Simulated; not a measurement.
CaO (rock salt)

```
CELL_PARAMETERS angstrom
      0.00000     2.38348     2.38348
      2.38348     0.00000     2.38348
      2.38348     2.38348     0.00000
ATOMIC_POSITIONS crystal
  Ca 0.00000 0.00000 0.00000
  O  0.50000 0.50000 0.50000
```

Equation-of-state scan: isotropic scaling of the cell above, V₀ being its volume. Symmetry pins the atoms to their sites.

These are PBEsol (plane waves to 420 eV, PAW, scalar-relativistic) values and carry that method's errors. k mesh 12×12×12 (Γ-centred), Fermi-Dirac smearing 0.05 eV. Energies are smeared free energies. Compression counts positive. CaO was relaxed with its symmetry unable to fall. The relaxation of CaO began in Cmce and ended in this group. The zero of ΔE is the relaxed starting cell.

```tsv
V (Å³/atom)	ΔE (meV/atom)
11.374	170.9
11.735	112.2
12.096	68.1
12.457	36.4
12.818	15.4
13.179	3.7
13.541	0.0
13.902	3.3
14.263	withheld
14.624	27.2
14.985	46.2
15.346	69.2
15.707	95.6
```

Fit a third-order Birch-Murnaghan form (E₀, V₀, B₀, B₀′ free) to the given rows and predict ΔE at V = 14.263.

Least squares on the 12 given rows: ΔE = E₀ + (9V₀B₀/16)·y²·[2 + (B₀′ − 4)y], y = (V₀/V)^(2/3) − 1, with V₀ = 13.542 Å³/atom, B₀ = 115.4 GPa (160.2 GPa = 1 eV/Å³; the term in eV is multiplied by 1000), B₀′ = 4.38, E₀ = 0.02 meV/atom; root-mean-square residual 0.03 meV/atom. At 14.263 the fit gives 12.6 meV/atom; the calculation gives 12.6 meV/atom, the same to the digits shown. For the pressure the fit gives -5.3 GPa against the computed -5.4 GPa.

(A scan under strain: stresses follow from slopes of the energy per volume, elastic moduli from its curvatures.)
